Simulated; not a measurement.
hypothetical SiO$_{2}$ (CdI2 type)

```
SiO2
1.0
    2.67027     0.00000     0.00000
   -1.33513     2.31252     0.00000
    0.00000     0.00000     4.54229
Si O
1 2
Direct
  0.00000   0.00000   0.00000
  0.66667   0.33333   0.19876
  0.33333   0.66667   0.80124
```

The slice is a (1 -1 0 0) plane (indices of the conventional cell) through the point (0.667, 0.333, 0.199) (fractional), spanned by u = [110] and v = [001] in vectors of this cell: u (2.67 Å) and v (4.54 Å, at 90° to u). It covers one period; positions are fractions (u, v).

All values below come from r2SCAN+rVV10 (plane waves to 500 eV, PAW, scalar-relativistic). k mesh 14×14×7. These are valence fields of a PAW run, semicore shells included where kept as valence: close to a nucleus they are smooth pseudo fields. SiO2 was placed on the CdI2 prototype; in this space group it isn't among the measured cells at hand, so it is a hypothetical phase, unless it forms under other conditions; the measured ambient cells at hand have space group No. 92 or 136 or 152 or 180. SiO2 was relaxed with its symmetry unable to fall.

### Question
Predict the map of the valence electron density on the slice.

### Answer
```
|@@@@%%##++======++##%%@@|
|%%%%##**++======++**##%%|
|##****++++======++++****|
|++++++++====++====++++++|
|========++++++++++======|
|------==++******++==----|
|::::--==++******++==--::|
|::::--==++******++==--::|
|..::::==++++**++++==::::|
|....::--====++====--::..|
|    ..::----------::..  |
|      ....::::::....    |
|          ......        |
|....                  ..|
|::::::..          ..::::|
|====----....  ....----==|
|****++==--::..::--==++**|
|%%%%##++==--::--==++##%%|
|@@@@%%**++------++**%%@@|
|@@@@%%##++==--==++##%%@@|
```
Scale: ten equal steps from -1.63 (start of ' ') to 0.88 (end of '@'), in the order ' .:-=+*#%@'. Values: log₁₀ of the valence density in e/Å³. The map has 12 points along u (two characters each, u = 0 at the left) and 20 along v (v = 0 in the bottom row). The scale is logarithmic, as a density can span decades between atoms and voids.
